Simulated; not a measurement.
Sr₃Ti₂O₇ in space group I4/mmm (No. 139; Pearson symbol tI24) at seven volumes, plane-wave PAW r²SCAN, shape and atoms relaxed at each. One row is withheld.

```
V (Å³/atom)  P (GPa)  gap on the k-mesh (eV)
-----------  -------  ----------------------
11.746         18.15                    2.53
12.133         11.05                    2.47
12.520          5.05                    2.41
12.907          0.00                    2.35
13.294         -4.23                    2.29
13.682         -7.70                    2.23
14.069             ?                       ?
```

**Question.** Fit the shown pressures and predict the withheld one.

**Answer.** Third-order Birch–Murnaghan: P = (3/2)B₀(x^(7/2) − x^(5/2))[1 + (3/4)(B′ − 4)(x − 1)] with x = (V₀/V)^(2/3). Least squares on the six rows gives V₀ = 12.908 Å³/atom, B₀ = 153.0 GPa, B′ = 4.86. At V = 14.069, x = 0.9442 and P = -10.69 GPa. The run itself gave -10.42 GPa.

**Question.** Do the same for the gap.

**Answer.** A parabola in y = ln(V/V₀) gives E_g = 2.35 + (-2.0)y + (-1)y² eV; at y = 0.0861 that is 2.17 eV. The run gave 2.18 eV.

The first step of the workflow began from a Materials Project structure, measured or hypothetical; the Crystallography Open Database files this formula in space group No. 139, but the cells were not matched. Whether it is the stable phase at ambient conditions was not checked. The r²SCAN relaxation kept the symmetry of its start; whether a distortion lowers the energy is not shown. No spin polarisation was allowed. Spin–orbit coupling is left out wherever it is not named.

Potentials: the later of the program's two PAW sets.
